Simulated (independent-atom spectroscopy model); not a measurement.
Calculated: specular X-ray reflectivity by Parratt recursion with Névot-Croce roughness and Henke factors; no beam divergence or background; θ is the grazing angle of incidence, not 2θ. Photon energy 8047.8 eV (λ = 1.5406 Å).

Question: A film of Ta lies on Si (density 2.33 g/cm³, roughness 0.25 nm). What thickness, density and surface roughness give this curve?

(θ (°), log₁₀ R): (0.070, -0.01), (0.090, -0.01), (0.110, -0.02), (0.130, -0.02), (0.150, -0.02), (0.170, -0.03), (0.190, -0.03), (0.210, -0.03), (0.230, -0.04), (0.250, -0.04), (0.270, -0.05), (0.290, -0.05), (0.310, -0.06), (0.330, -0.07), (0.350, -0.07), (0.370, -0.08), (0.390, -0.10), (0.410, -0.11), (0.430, -0.14), (0.450, -0.17), (0.470, -0.24), (0.490, -0.39), (0.510, -0.60), (0.530, -0.77), (0.550, -0.92), (0.570, -1.03), (0.590, -1.20), (0.610, -1.18), (0.630, -1.49), (0.650, -1.36), (0.670, -1.49), (0.690, -1.77), (0.710, -1.54), (0.730, -1.73), (0.750, -2.03), (0.770, -1.72), (0.790, -1.87), (0.810, -2.30), (0.830, -1.94), (0.850, -1.95), (0.870, -2.48), (0.890, -2.23), (0.910, -2.04), (0.930, -2.42), (0.950, -2.67), (0.970, -2.21), (0.990, -2.31), (1.010, -2.96), (1.030, -2.55), (1.050, -2.33), (1.070, -2.71), (1.090, -3.14), (1.110, -2.53), (1.130, -2.54), (1.150, -3.19), (1.170, -3.02), (1.190, -2.60), (1.210, -2.80), (1.230, -3.66), (1.250, -2.96)

Answer: The curve was made with thickness 54.6 nm, density 15 g/cm³ and roughness 0.48 nm. In a fit the fringe spacing fixes the thickness, the fringe contrast, and the critical angle where the film's is the higher one, the density, and the decay at high angle the roughness. Three successive clear minima on this grid, from 1.09° to 1.23°, give λ/(2Δsin θ) ≈ 63 nm without a refraction correction.
